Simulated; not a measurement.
Values for one crystal, relaxed and computed with DFT-PBE with PAW potentials; other levels are named.

- Volume per atom = 17.16 Å³
- Band gap = 0.45 eV (indirect)
- Formation energy from the elements (no fitted shifts) = -0.38 eV/atom
- Conduction-band minimum = on the Γ–Z line, 50 % of the way from Γ (k = 0.000, 0.000, 0.250) (2 equivalent valleys)
- Valence-band maximum = on the S–R line, 32 % of the way from S (k = -0.500, -0.500, 0.159)
- Smallest direct gap on the standard path = 1.06 eV

Question: Pick the material that matches.
A) LaAsO4, P2_1/c (Pearson symbol mP24)
B) As2Ru, Pnnm (As on 4g, Ru on 2a)
C) BAsO4, I-4 (B on 2d, As on 2a, O on 8g)
D) Ta3N5, Cmcm (Pearson symbol oS32)

Answer: B, As2Ru, Pnnm (As on 4g, Ru on 2a)

The first step of the workflow began from a Materials Project structure, measured or hypothetical; the Crystallography Open Database files this formula in space group No. 58, but the cells were not matched. Its standing as an ambient phase is unchecked. The PBE relaxation kept the symmetry of its start; whether a distortion lowers the energy is not shown. The run is not spin-polarised. The references are the lowest solids computed at this level, not always the standard phases. Spin–orbit coupling is left out wherever it is not named.

Potentials: the earlier of the program's two PAW sets.
